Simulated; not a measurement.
**Energy ranking of VTeSe structures**

Computed with DFT PBE, scalar-relativistic, plane waves, PAW. All cells share a 420 eV cutoff and Γ-centred k meshes spaced at most about 0.3 Å⁻¹ (about 0.25 or finer for metals, 2π included). Spin is collinear in cells that carry moments; the others ran without spin or lost their moments.

Formation energies are uncorrected and refer to the elements' standard structures at the same level.

These are static total energies at zero pressure. Larger cells and other orderings weren't all tried, so the list isn't exhaustive. Weakly bound directions are ill-defined at this level, which has no dispersion term (P4/nmm), and this can change margins and order among such cells. Spin–orbit coupling, which can matter for Te, is left out. No Hubbard U is applied to the 3d shell of V. The reference forms of Se and Te are held partly by dispersion forces, which this level lacks. Another magnetic order may lie lower.

Invented guesses were relaxed alike, and ends that match in structure, energy and magnetic state were merged. ΔE counts from the first row. Coordination counts Se or Te atoms around V (for each partner element, those within 1.25 times its shortest distance or 1.15 times the sum of covalent radii, where it is the nearest in units of that sum or under 1.3; a plus sign parts groups by distance over the sum of covalent radii). The ends were matched against large subsets of the Crystallography Open Database and the Materials Project, so a missing match doesn't prove that a structure is unreported.

```json
{"#": "1", "reached from": "MnGaGe type (P4/nmm)", "type and space group": "P4/nmm (No. 129)", "atoms": "6", "Å³/atom": "25.0", "coordination": "V 8", "ΔE (meV/atom)": "0", "gap on mesh (eV)": "0.00", "moments": "parallel, 0.9 μB", "in databases": "no match"}
{"#": "2", "reached from": "random cell", "type and space group": "P-6m2 (No. 187)", "atoms": "3", "Å³/atom": "25.8", "coordination": "V 5", "ΔE (meV/atom)": "171", "gap on mesh (eV)": "0.00", "moments": "none", "in databases": "no match"}
{"#": "3", "reached from": "BaAlSi type (P-6m2)", "type and space group": "P-6m2 (No. 187)", "atoms": "3", "Å³/atom": "21.8", "coordination": "V 3+6", "ΔE (meV/atom)": "561", "gap on mesh (eV)": "0.00", "moments": "parallel, 1.7 μB, with smaller opposite ones on Se and Te", "in databases": "no match"}
{"#": "4", "reached from": "PrSiAg type (P-6m2)", "type and space group": "P-6m2 (No. 187)", "atoms": "3", "Å³/atom": "22.8", "coordination": "V 12", "ΔE (meV/atom)": "934", "gap on mesh (eV)": "0.00", "moments": "parallel, 2.9 μB, with smaller opposite ones on Se", "in databases": "no match"}
```

The lowest: Space group P4/nmm (No. 129), tetragonal, a = 4.457 Å, c = 7.565 Å. V has 4 Se at 2.59 Å, 4 Te at 2.91 Å and 4 V at 3.15 Å; Te has 4 V at 2.91 Å and 5 Se at 3.19–3.20 Å; around Se lie 4 V at 2.59 Å and 5 Te at 3.19–3.20 Å. Its energy over the elements is −0.29 eV/atom. A negative formation energy is needed for stability but isn't enough: competing phases decide. An observed structure of this formula, if there is one, may be missing.

```cif
data_structure
_symmetry_space_group_name_H-M 'P4/nmm:1'
_symmetry_Int_Tables_number 129
_cell_length_a 4.4572
_cell_length_b 4.4572
_cell_length_c 7.5647
_cell_angle_alpha 90.000
_cell_angle_beta 90.000
_cell_angle_gamma 90.000
_cell_volume 150.28
loop_
_atom_site_label
_atom_site_type_symbol
_atom_site_symmetry_multiplicity
_atom_site_Wyckoff_symbol
_atom_site_fract_x
_atom_site_fract_y
_atom_site_fract_z
_atom_site_occupancy
V1 V 2 a 0.00000 0.00000 0.00000 1
Te1 Te 2 c 0.00000 0.50000 0.75335 1
Se1 Se 2 c 0.00000 0.50000 0.17556 1
```

The second: Space group P-6m2 (No. 187), hexagonal, a = 4.131 Å, c = 5.241 Å. Around V lie 3 Se at 2.39 Å and 2 Te at 2.62 Å; Te has 2 V at 2.62 Å; Se is surrounded by 3 V at 2.39 Å. Counting Se or Te atoms around V, the first has V 8 and the second has V 5. Cells relaxed within their symmetry can be saddle points.

```
V Te Se
1.0
     4.13119    0.00000    0.00000
    -2.06560    3.57772    0.00000
     0.00000    0.00000    5.24110
V Te Se
1 1 1
Direct
  0.00000 0.00000 0.50000
  0.00000 0.00000 0.00000
  0.33333 0.66667 0.50000
```

Some candidate types were left out of the draw beforehand, so a known form may be missing.
